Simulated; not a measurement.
Input file for the program:

Input:
```yaml
crystal:
  lattice:
    - [10.7527509492, 2.0897943638, 0.0]
    - [-10.7527509492, 2.0897943638, 0.0]
    - [-2.5914965541, 0.0, 10.010362008]
  atoms:
    - { symbol: Rb, position: [0.0, 0.0, 0.0] }
    - { symbol: Sc, position: [0.2054054737, 0.7945945263, 0.8438049268] }
    - { symbol: Sc, position: [0.7945945263, 0.2054054737, 0.1561950732] }
    - { symbol: Sc, position: [0.5, 0.5, 0.5] }
    - { symbol: Sc, position: [0.8440794858, 0.1559205142, 0.5238553] }
    - { symbol: Sc, position: [0.1559205142, 0.8440794858, 0.4761447] }
    - { symbol: Te, position: [0.9246003109, 0.0753996891, 0.3366818306] }
    - { symbol: Te, position: [0.0753996891, 0.9246003109, 0.6633181694] }
    - { symbol: Te, position: [0.5843332995, 0.4156667005, 0.31594277] }
    - { symbol: Te, position: [0.4156667005, 0.5843332995, 0.68405723] }
    - { symbol: Te, position: [0.6650068813, 0.3349931187, 0.9957935447] }
    - { symbol: Te, position: [0.3349931187, 0.6650068813, 0.0042064553] }
    - { symbol: Te, position: [0.7377055079, 0.2622944921, 0.6578000973] }
    - { symbol: Te, position: [0.2622944921, 0.7377055079, 0.3421999027] }
kpoints:
  mp_grid: { grid: [7, 7, 3] }
  band_path:
    path:
      - [[0.0, 0.0, 0.0], [0.2600758184, 0.2600758184, 0.0]]  # Γ-C
      - [[-0.2600758184, 0.7399241816, 0.0], [-0.5, 0.5, 0.0], [0.0, 0.0, 0.0], [-0.5, 0.5, 0.5], [-0.2548240134, 0.7451759866, 0.5]]  # C_2-Y_2-Γ-M_2-D
      - [[0.2548240134, 0.2548240134, 0.5], [0.0, 0.0, 0.5], [0.0, 0.0, 0.0]]  # D_2-A-Γ
      - [[0.0, 0.5, 0.5], [0.0, 0.0, 0.0], [0.0, 0.5, 0.0]]  # L_2-Γ-V_2
      - [VBM, CBM]
    npoints: 7
hamiltonian:
  xc: r2scan
  pseudopotentials: { kind: paw }
scf:
  n_extra_bands: 28
  convergence: { dr2_threshold: 0.0000000001 }
  occupations: { method: fixed }
checkpoint: { write: static.run }
output:
  forces: true
  stress: true
  eigenvalues: true
  cutoff_correction: 700 eV
  dos:
    e_range: [-15.0, 12.0]
    de: 0.05
    nscf_kmesh: { grid: [10, 10, 5] }
    projected: { site_lists: { cell: [Rb, Sc, Te] } }
```

Output (shortened):

```
basis.fft_grid_basis auto: the FFT boxes are laid along the combinations [[1, 1, 0], [0, 1, 0], [0, 0, 1]] of the cell's own vectors, 4.180, 10.954 and 10.340 …
Pseudopotential: Rb, paw, valence charge 9
Pseudopotential: Sc, paw, valence charge 11
Pseudopotential: Te, paw, valence charge 16
Functional definition: r2SCAN
Crystal: 14 atoms, lattice volume = 449.886 Å³
Basis set: ecut = 500 eV, 11459 PW (Γ), FFT grids on a1+a2, a2, a3, exchange–correlation on 128×320×320 points (64 copies of the dense FFT grid, shifted against one another)
Bands: 124, of which v1, the nominal top of the filled ones, is band 96 counted from 1 (95 counted from 0)
Symmetry: 4 space group operations
Space group: C2/m (ITA 12), of the structure as read, at distance tolerance 7.7e-5 Å
k-points: 44 of 147
SCF iter   1: F=—  HF=-69960.208891 eV  |F-HF|=—  |Δ(HF+E_count)|=         —  Δρ=1.01e-2  dr2=1.01e0  dr2_τ=3.22e-2  ethr=1.77e-3  ⟨swp⟩=5.0  Hψ=19091  notcnv=0  defer=1134
preconditioner: auto → Resta (q_TF=auto, 2.367 Å⁻¹)
SCF iter   2: F=—  HF=-69960.220153 eV  |F-HF|=—  |Δ(HF+E_count)|=   1.13e-2  Δρ=2.33e-3  dr2=2.15e-2  dr2_τ=1.15e-2  ethr=5.27e-4  ⟨swp⟩=3.8  Hψ=10192  notcnv=0  defer=1141
SCF iter   3: F=—  HF=-69960.228443 eV  |F-HF|=—  |Δ(HF+E_count)|=   8.29e-3  Δρ=1.37e-3  dr2=6.68e-3  dr2_τ=4.76e-4  ethr=1.12e-5  ⟨swp⟩=3.2  Hψ=6963  notcnv=0  defer=1144
SCF iter   4: F=—  HF=-69960.231852 eV  |F-HF|=—  |Δ(HF+E_count)|=   3.41e-3  Δρ=5.94e-4  dr2=3.46e-3  dr2_τ=1.39e-4  ethr=3.48e-6  ⟨swp⟩=2.1  Hψ=8639  notcnv=0  defer=1144
SCF iter   5: F=—  HF=-69960.231671 eV  |F-HF|=—  |Δ(HF+E_count)|=   1.81e-4  Δρ=1.14e-4  dr2=6.70e-5  dr2_τ=4.63e-6  ethr=1.80e-6  ⟨swp⟩=2.0  Hψ=6302  notcnv=0  defer=1144
SCF iter   6: F=—  HF=-69960.231699 eV  |F-HF|=—  |Δ(HF+E_count)|=   2.85e-5  Δρ=4.30e-5  dr2=1.15e-5  dr2_τ=3.74e-7  ethr=3.49e-8  ⟨swp⟩=2.0  Hψ=8544  notcnv=0  defer=1136
SCF iter   7: F=—  HF=-69960.231617 eV  |F-HF|=—  |Δ(HF+E_count)|=   8.27e-5  Δρ=1.25e-5  dr2=2.05e-6  dr2_τ=4.61e-8  ethr=5.98e-9  ⟨swp⟩=2.0  Hψ=6996  notcnv=0  defer=1075
SCF iter   8: F=—  HF=-69960.231617 eV  |F-HF|=—  |Δ(HF+E_count)|=   8.94e-8  Δρ=7.96e-6  dr2=8.16e-7  dr2_τ=2.30e-8  ethr=1.07e-9  ⟨swp⟩=2.0  Hψ=6440  notcnv=0  defer=1077
SCF iter  12: F=-69960.231617 eV  HF=-69960.231617 eV  |F-HF|=1.46e-11  |Δ(HF+E_count)|=  3.35e-10  Δρ=5.63e-8  dr2=2.51e-11  dr2_τ=7.50e-13  ethr=1.00e-12  ⟨swp⟩=14.6  Hψ=32831  notcnv=0
SCF 1 converged in 12 iterations: F = -69960.231617 eV  dr2 = 2.51e-11
NSCF: frozen V_eff on 68 k-points
NSCF: frozen V_eff on 68 k-points
NSCF: frozen V_eff on 68 k-points
NSCF: frozen V_eff on 68 k-points
NSCF: frozen V_eff on 68 k-points
NSCF: frozen V_eff on 68 k-points
NSCF: frozen V_eff on 34 k-points
NSCF: frozen V_eff on 22 k-points
NSCF: frozen V_eff on 17 k-points
NSCF: frozen V_eff on 17 k-points
NSCF: frozen V_eff on 10 k-points
NSCF: frozen V_eff on 5 k-points
NSCF: frozen V_eff on 75 k-points
NSCF: frozen V_eff on 141 k-points
SCF converged after 12 iterations
Free energy (F): -69960.231617 eV
Harris-Foulkes:  -69960.231617 eV  (|F-HF|=1.46e-11)
Internal energy: -69960.231617 eV  (E = F + TS)
E sigma→0 (E₀):  -69960.231617 eV
Estimated correction to a cutoff of 700 eV: -0.020877 eV
Fermi energy:    7.692058 eV
--- Per-component energies (eV) ---
  E_band       = -3302.189535
  E_kinetic    = 2943.145773
  E_local      = -18135.681325  (includes V_loc(G=0)·N_el)
  E_nonlocal   = -1906.474276
  E_hartree    = 9615.201263
  E_xc         = -1555.561427
  E_vxc        = -1762.118106  (∫ρ·V_xc dr)
  E_paw        = -44948.141209  (= ΣΔE_a)
  E_vpaw       = -3780.483080  (= ΣTr[D̂ρ^β])
  E_aug_tail   = -0.000275  (compensation charges beyond the density's cutoff)
  E_vtau       = 109.018911  (kinetic-family band-sum trace: ∫τ·v_τ [+ j·A + Jᵃ·Aᵃ] dr)
  E_ewald      = -15973.659595
  E_core_change = 0.939457  (= ΣΔE_core)
  E_smearing   =  0.000000  (= −TS)
  E_closure    =  0.000000  (closes the sum)
  Σ components = -69960.231617   (vs F -69960.231617, Δ=0.00e0)
  [band-id]    e_kinetic+e_local+e_nonlocal+2·e_hartree+e_vxc+e_vpaw+e_augmentation_tail+e_vtau = -3302.189855   (vs E_band -3302.189535, Δ=-3.19e-4)
--- Forces (eV/Å), atoms counted from 1 ---
  atom   1  Rb     0.00000000     0.00000000     0.00000000
  atom   2  Sc     0.00208534     0.00000000     0.00220548
  atom   3  Sc    -0.00208534     0.00000000    -0.00220548
  atom   4  Sc     0.00000000     0.00000000     0.00000000
  atom   5  Sc     0.00060794     0.00000000     0.00113686
  atom   6  Sc    -0.00060794     0.00000000    -0.00113686
  atom   7  Te    -0.00095721     0.00000000     0.00162735
  atom   8  Te     0.00095721     0.00000000    -0.00162735
  atom   9  Te    -0.00022173     0.00000000     0.00005251
  atom  10  Te     0.00022173     0.00000000    -0.00005251
  atom  11  Te     0.00027077     0.00000000    -0.00094550
  atom  12  Te    -0.00027077     0.00000000     0.00094550
  atom  13  Te    -0.00084646     0.00000000    -0.00020995
  atom  14  Te     0.00084646     0.00000000     0.00020995
  max |Σ_I F_I| component: 2.17e-19 eV/Å
--- Stress (GPa, compression-positive) ---
        0.000696       0.000000      -0.004291
        0.000000      -0.000824       0.000000
       -0.004291       0.000000      -0.002680
  P = ⅓ Tr σ = -0.0009 GPa (-0.009 kbar)
--- Band table (eV; the first three rows and the last of 44) ---
  k-point 0: bands = ["-44.5790", "-44.5788", "-44.5554", "-44.5537", "-44.4351", "-29.4332", "-29.4306", "-29.4259", "-29.4256", "-29.4080", "-29.4076", "-29.3987", "-29.3979", "-29.3922", "-29.3907", "-29.2222", "-29.2206", "-29.2101", "-29.2082", …
  k-point 1: bands = ["-44.5790", "-44.5788", "-44.5554", "-44.5537", "-44.4351", "-29.4332", "-29.4306", "-29.4259", "-29.4256", "-29.4080", "-29.4076", "-29.3987", "-29.3979", "-29.3922", "-29.3907", "-29.2222", "-29.2206", "-29.2101", "-29.2082", …
  k-point 2: bands = ["-44.5789", "-44.5787", "-44.5552", "-44.5536", "-44.4350", "-29.4332", "-29.4308", "-29.4255", "-29.4251", "-29.4081", "-29.4077", "-29.3986", "-29.3979", "-29.3921", "-29.3907", "-29.2223", "-29.2206", "-29.2098", "-29.2085", …
  k-point 43: bands = ["-44.5790", "-44.5788", "-44.5554", "-44.5537", "-44.4351", "-29.4332", "-29.4306", "-29.4259", "-29.4256", "-29.4080", "-29.4076", "-29.3987", "-29.3979", "-29.3922", "-29.3907", "-29.2222", "-29.2206", "-29.2101", "-29.2082", …
```

Cost: roughly 70 core-minutes on shared cores.

The first step of the workflow began from a Materials Project structure, measured or hypothetical; the Crystallography Open Database copy checked does not list it. Its standing as an ambient phase is unchecked. The r²SCAN relaxation kept the symmetry of its start; whether a distortion lowers the energy is not shown. The run is not spin-polarised. Scalar-relativistic: spin–orbit coupling is off unless named, which matters more the heavier the elements.

Potentials: the later of the program's two PAW sets.

The program is a plane-wave DFT code.
